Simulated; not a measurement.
GaN in space group P6_222 (No. 180; Ga on 3d, N on 3c) at seven volumes, HSE06 (plane waves, PAW), shape and atoms relaxed at each. One row is withheld.

```json
[
 {"V (Å³/atom)": "9.414", "P (GPa)": "24.35"},
 {"V (Å³/atom)": "9.724", "P (GPa)": "14.91"},
 {"V (Å³/atom)": "10.034", "P (GPa)": "6.84"},
 {"V (Å³/atom)": "10.345", "P (GPa)": "-0.04"},
 {"V (Å³/atom)": "10.655", "P (GPa)": "-5.90"},
 {"V (Å³/atom)": "10.966", "P (GPa)": "?"},
 {"V (Å³/atom)": "11.276", "P (GPa)": "-15.15"}
]
```

Q: Fit the shown pressures and predict the withheld one.

A: P = (3/2)B₀(x^(7/2) − x^(5/2))[1 + (3/4)(B′ − 4)(x − 1)] with x = (V₀/V)^(2/3). Least squares on the six rows gives V₀ = 10.343 Å³/atom, B₀ = 211 GPa, B′ = 4.30. At V = 10.966, x = 0.9618 and P = -10.89 GPa. The run itself gave -10.90 GPa.

A made-up cell: these elements were put on the sites of a structure type; neither database checked (COD, Materials Project) lists it. It is not the phase usual at ambient conditions (space group No. 186, 216). Symmetry was held in the HSE06 relaxation; its stability against distortions is not shown here.

Potentials: the later of the program's two PAW sets.
